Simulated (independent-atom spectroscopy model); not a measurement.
Calculated thin-foil intensities (RBEB ionisation, xraylib yields and rates) for an ideal detector. Only a fixed set of main lines is modelled (Kα, Kβ; from Sc Lℓ, Lη, Lα, Lβ1-4,6,15, Lγ1-3; from Gd Mα and Mβ, which are rough), and Siegbahn partners within 80 eV are merged at their weighted mean. Lines under 0.5 % are left out. Conditions: 60 keV beam, spectrum up to 10 keV.

Question: Every element of the compound shows at least one peak. Which elements are present, and in what ratio?

```csv
energy (keV),relative intensity
0.743,1.7
0.851,22.7
0.868,6.2
0.940,1.2
1.740,20.4
1.836,0.57
1.902,3.8
1.996,1.1
2.166,100.0
2.257,35.8
2.312,0.64
2.329,8.1
2.367,2.4
2.462,0.88
2.664,1.2
7.472,18.2
8.265,2.5
```

In this model the signal per atom, relative to the largest, is 0.907 for the peak at 0.851, 0.817 for the peak at 1.740, 1.00 for the peak at 2.166.

Answer: Nb₄SiNi. Assignments: 0.743 Ni Lℓ, 0.851 Ni Lα1,2, 0.868 Ni Lβ1, 0.940 Ni Lβ3,4, 1.740 Si Kα1,2, 1.836 Si Kβ1,3, 1.902 Nb Lℓ, 1.996 Nb Lη, 2.166 Nb Lα1,2, 2.257 Nb Lβ1, 2.312 Nb Lβ6, 2.329 Nb Lβ3,4, 2.367 Nb Lβ2,15, 2.462 Nb Lγ1, 2.664 Nb Lγ2,3, 7.472 Ni Kα1,2, 8.265 Ni Kβ1,3. Intensity over signal per atom gives Ni 22.7/0.907 ≈ 25, Si 20.4/0.817 ≈ 25, Nb 100.0/1.00 ≈ 100, in the ratio 1 : 1 : 4.
